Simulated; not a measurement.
## MoSi2-type RaCl2

The computed numbers are results of PBEsol, scalar-relativistic (no spin polarisation) in a plane-wave PAW code at 600 eV, Γ-centred 8×8×8 mesh, 0.05 eV Gaussian smearing; PAW files: the program's generated set soft_2.

```
Ra Cl
1.0
    -2.10477    2.10477    4.86546
     2.10477   -2.10477    4.86546
     2.10477    2.10477   -4.86546
Ra Cl
1 2
Cartesian
  0.0000 0.0000 0.0000
  0.0000 0.0000 3.3181
  0.0000 0.0000 6.4128
```

The start was a prototype's sites filled with these elements, not a measured cell.

At this volume the pressure is -0.63 GPa; it isn't quite the equilibrium of this level of theory.

Path: Γ–X–P–N–Γ–M–S | S0–Γ | X–R | G–M, with Γ = (0.000, 0.000, 0.000), X = (0.000, 0.000, 0.500), P = (0.250, 0.250, 0.250), N = (0.000, 0.500, 0.000), M = (0.500, 0.500, -0.500), S = (0.297, 0.703, -0.297), S0 = (-0.297, 0.297, 0.297), R = (-0.094, 0.094, 0.500), G = (0.500, 0.500, -0.094) in reciprocal vectors of the calculation's cell.

Is it a metal or an insulator, and if it has a gap, where are the band edges on this path?

An insulator with a gap of 3.04 eV on the path, the valence band topping at Γ and the conduction band bottoming at M; the smallest direct gap is 3.46 eV.

Bands as a text map, energy in eV from the Fermi level (dashes), each leg drawn with the same width:
```
  4.86 |   ***    *       * ***  *       *   ***       *         **** ** **  
  4.57 |    ******       * *    *         ***    *     *    *****      **  **
  4.29 |   *                ****               *      *                      
  4.00 |                  *      *              **   *                 **    
  3.71 |                                 *******  ***   *                ****
  3.43 |  **               *            *             *                      
  3.14 |                    * **  *    *          **** * *              *    
  2.86 | *                   *  *  *  *         **                           
  2.57 |* *                      *  **         *        * **                 
  2.29 |                          *                      *               *   
  2.00 |**                         ***        *           **                 
  1.71 |                              ****  **                            *  
  1.43 |                                  **                               **
  1.14 |                                                                     
  0.86 |                                                                     
  0.57 |                                                                     
  0.29 |                                                                     
  0.00 |---------------------------------------------------------------------
 -0.29 |                                                                     
 -0.57 |                                                                     
 -0.86 |                                                                     
 -1.14 |                                                                     
 -1.43 |**                         **                    ***                 
 -1.71 |  ****                   **  *               ****                    
 -2.00 |      *****      **** ***     *      ********       ***************  
 -2.29 |*****************    *     ***************        *******      ******
 -2.57 | *  ********** **** *******     *******   ***   **  ***********   ***
 -2.86 |   *            ****  ****             ***   ****            *  **   
        Γ      X      P      N      Γ      M      SS       ΓX      RG       M
```

Formal charges Ra²⁺, Cl⁻ balance and leave closed shells on every ion, so a band insulator is expected, and the gap is 3.04 eV.

Kohn–Sham gaps of semilocal functionals lie under measured ones, often by a third or more. Scalar-relativistic only: spin–orbit splittings of the heavy atoms' levels are missing.

Time and hardware: the PBEsol single point behind this (3 atoms in its input) took 15 s on 4 threads (processor not recorded). The program was a development build.
